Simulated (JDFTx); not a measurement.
An input for a modified build of JDFTx (AlIr(111), linear PCM (GLSSA13), water, 2 M NaCl; bohr, hartree) and the course of its log:

```
lattice \
  8.0028639419 4.0014319709 0.0000000000 \
  0.0000000000 6.9306834732 0.0000000000 \
  0.0000000000 0.0000000000 46.4872626658
coords-type Lattice
ion Al 0.3333333333 0.3333333333 -0.1756624627 0
ion Al 0.6666666666 0.6666666666 -0.1054209910 0
ion Al -0.0000000000 -0.0000000000 -0.0351403300 0
ion Al 0.3333333333 0.3333333333 0.0351403300 0
ion Al 0.6666666666 0.6666666666 0.1054209910 0
ion Al -0.0000000000 -0.0000000000 0.1756624627 0
ion Ir -0.0000000000 -0.0000000000 -0.1394518881 0
ion Ir 0.3333333333 0.3333333333 -0.0702806610 0
ion Ir 0.6666666666 0.6666666666 0.0000000000 0
ion Ir -0.0000000000 -0.0000000000 0.0702806610 0
ion Ir 0.3333333333 0.3333333333 0.1394518881 0
ion-species pseudo/al_pbe_v1.upf
ion-species pseudo/ir_pbe_v1.2.upf
elec-cutoff 20 100
elec-ex-corr gga-PBE
coulomb-interaction Slab 001
coulomb-truncation-embed 0 0 0
kpoint-folding 6 6 1
elec-smearing Fermi 0.01
elec-n-bands 64
target-mu -0.165004
electronic-scf nIterations 100 energyDiffThreshold 1e-07
fluid LinearPCM
pcm-variant GLSSA13
fluid-solvent H2O
fluid-cation Na+ 2
fluid-anion Cl- 2
fluid-minimize nIterations 400 knormThreshold 1e-12
wavefunction read f0.wfns
elec-initial-eigenvals f0.eigenvals
elec-initial-fillings read f0.fillings
fluid-initial-state f0.fluidState
dump-name f0_u2.$VAR
dump End State Ecomponents EigStats BandEigs Forces ElecDensity IonicPositions Fillings Kpoints Dtot FluidDebug BoundCharge FluidDensity
```

```
[one cycle in 5 is shown, and the last three; fluid-solver lines are left out]
	FillingsUpdate:  mu: -0.165004000  nElectrons: 91.580468
SCF: Cycle:  0   G: -379.411406802918179   dG: +4.463e-01   |Residual|: 6.769e-02   |deigs|: 5.964e-06
	FillingsUpdate:  mu: -0.165004000  nElectrons: 92.777606
SCF: Cycle:  5   G: -379.853787674270734   dG: +9.349e-04   |Residual|: 7.042e-03   |deigs|: 4.391e-04
	FillingsUpdate:  mu: -0.165004000  nElectrons: 92.755784
SCF: Cycle: 10   G: -379.857018177426653   dG: +4.556e-04   |Residual|: 4.408e-03   |deigs|: 4.805e-04
	FillingsUpdate:  mu: -0.165004000  nElectrons: 92.582438
SCF: Cycle: 15   G: -379.845597045991099   dG: -1.474e-02   |Residual|: 1.181e-02   |deigs|: 1.872e-03
	FillingsUpdate:  mu: -0.165004000  nElectrons: 92.346237
SCF: Cycle: 20   G: -379.775326007511978   dG: -1.252e-01   |Residual|: 2.972e-02   |deigs|: 2.662e-03
	FillingsUpdate:  mu: -0.165004000  nElectrons: 92.729130
SCF: Cycle: 25   G: -379.852327294998361   dG: -2.534e-03   |Residual|: 8.305e-03   |deigs|: 2.644e-03
	FillingsUpdate:  mu: -0.165004000  nElectrons: 92.695481
SCF: Cycle: 30   G: -379.847802184230886   dG: -7.455e-04   |Residual|: 1.055e-02   |deigs|: 6.061e-04
	FillingsUpdate:  mu: -0.165004000  nElectrons: 92.755944
SCF: Cycle: 35   G: -379.857017524145533   dG: -7.762e-04   |Residual|: 4.288e-03   |deigs|: 5.579e-04
	FillingsUpdate:  mu: -0.165004000  nElectrons: 92.344738
SCF: Cycle: 40   G: -379.827114574144446   dG: -2.557e-02   |Residual|: 1.882e-02   |deigs|: 1.054e-03
	FillingsUpdate:  mu: -0.165004000  nElectrons: 92.714183
SCF: Cycle: 45   G: -379.854685329907397   dG: +1.155e-03   |Residual|: 6.548e-03   |deigs|: 7.366e-04
	FillingsUpdate:  mu: -0.165004000  nElectrons: 91.627539
SCF: Cycle: 50   G: -379.625025212412027   dG: -2.162e-02   |Residual|: 5.029e-02   |deigs|: 4.189e-04
	FillingsUpdate:  mu: -0.165004000  nElectrons: 91.916705
SCF: Cycle: 55   G: -379.728843461662109   dG: +5.057e-03   |Residual|: 3.750e-02   |deigs|: 1.366e-04
	FillingsUpdate:  mu: -0.165004000  nElectrons: 91.428182
SCF: Cycle: 60   G: -379.547728946194979   dG: +4.056e-02   |Residual|: 5.889e-02   |deigs|: 5.902e-04
	FillingsUpdate:  mu: -0.165004000  nElectrons: 90.533085
SCF: Cycle: 65   G: -379.025399088510255   dG: +3.845e-01   |Residual|: 9.915e-02   |deigs|: 4.708e-03
	FillingsUpdate:  mu: -0.165004000  nElectrons: 92.658636
SCF: Cycle: 70   G: -379.863528063982756   dG: -2.084e-02   |Residual|: 4.847e-03   |deigs|: 2.272e-03
	FillingsUpdate:  mu: -0.165004000  nElectrons: 89.028972
SCF: Cycle: 75   G: -377.469418777040062   dG: +3.810e-01   |Residual|: 1.719e-01   |deigs|: 1.814e-03
	FillingsUpdate:  mu: -0.165004000  nElectrons: 92.441183
SCF: Cycle: 80   G: -379.844569437204029   dG: -1.157e+00   |Residual|: 1.404e-02   |deigs|: 1.633e-02
	FillingsUpdate:  mu: -0.165004000  nElectrons: 91.487510
SCF: Cycle: 85   G: -379.650091939816093   dG: +3.416e-02   |Residual|: 5.153e-02   |deigs|: 6.984e-04
	FillingsUpdate:  mu: -0.165004000  nElectrons: 92.358538
SCF: Cycle: 90   G: -379.841296245471483   dG: -2.861e-02   |Residual|: 1.563e-02   |deigs|: 1.774e-03
	FillingsUpdate:  mu: -0.165004000  nElectrons: 92.502175
SCF: Cycle: 95   G: -379.835830871772373   dG: -8.452e+00   |Residual|: 1.668e-02   |deigs|: 3.836e-02
	FillingsUpdate:  mu: -0.165004000  nElectrons: 92.526336
SCF: Cycle: 97   G: -379.851137044216159   dG: -5.655e+00   |Residual|: 1.106e-02   |deigs|: 3.403e-02
	FillingsUpdate:  mu: -0.165004000  nElectrons: 92.111633
SCF: Cycle: 98   G: -379.800203539270058   dG: +5.093e-02   |Residual|: 2.563e-02   |deigs|: 3.342e-03
	FillingsUpdate:  mu: -0.165004000  nElectrons: 91.087557
SCF: Cycle: 99   G: -379.366979174643291   dG: +4.332e-01   |Residual|: 7.234e-02   |deigs|: 7.275e-03
SCF: None of the convergence criteria satisfied after 100 iterations.
IonicMinimize: Iter:   0  G: -379.366979174643291  |grad|_K:  0.000e+00
IonicMinimize: Converged (|grad|_K<1.000000e-04).
```

This run gave no converged result. The electronic loop ended without meeting its threshold, so the last energy, electron count and forces aren't results.
